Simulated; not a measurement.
MoIr3:
```
CELL_PARAMETERS angstrom
      3.84714     0.00000     0.00000
      0.00000     3.84714     0.00000
      0.00000     0.00000     3.84714
ATOMIC_POSITIONS crystal
  Ir 0.00000 0.50000 0.50000
  Ir 0.50000 0.50000 0.00000
  Ir 0.50000 0.00000 0.50000
  Mo 0.00000 0.00000 0.00000
```

Relaxed with PBEsol. Special points in fractions of this cell's reciprocal vectors: Γ (0.000, 0.000, 0.000); X (0.000, 0.500, 0.000); M (0.500, 0.500, 0.000); R (0.500, 0.500, 0.500).

Q: List the band energies nearest the Fermi level at these points for DFT-PBEsol with spin–orbit coupling with PAW potentials.

A: In eV from the Fermi level; about four levels below and three above (degenerate sets whole), none deeper than 8.9 eV; points with the same levels are listed once.

| k | below | above |
|---|---|---|
| Γ | -0.74 -0.74 -0.74 -0.74 | 0.78 0.78 1.12 1.12 |
| X | -0.13 -0.13 -0.07 -0.07 | 1.08 1.08 1.49 1.49 |
| M | -0.43 -0.43 -0.08 -0.08 | 0.04 0.04 2.96 2.96 |
| R | -0.57 -0.57 -0.57 -0.57 | 0.16 0.16 0.63 0.63 |

Space group Pm-3m (Cu3Au type). The cell is a constructed one: a structure type filled with these elements; neither database checked (COD, Materials Project) lists it. COD files the formula under space group No. 194. Its standing as an ambient phase is unchecked. The cell was relaxed with PBEsol under the symmetry of its start; its stability against distortions is not shown here. The run is not spin-polarised.

Potentials: the earlier of the program's two PAW sets. The files were generated under PBE; for other functionals the program regenerates the frozen cores, and for LDA and PBEsol the local potential too.
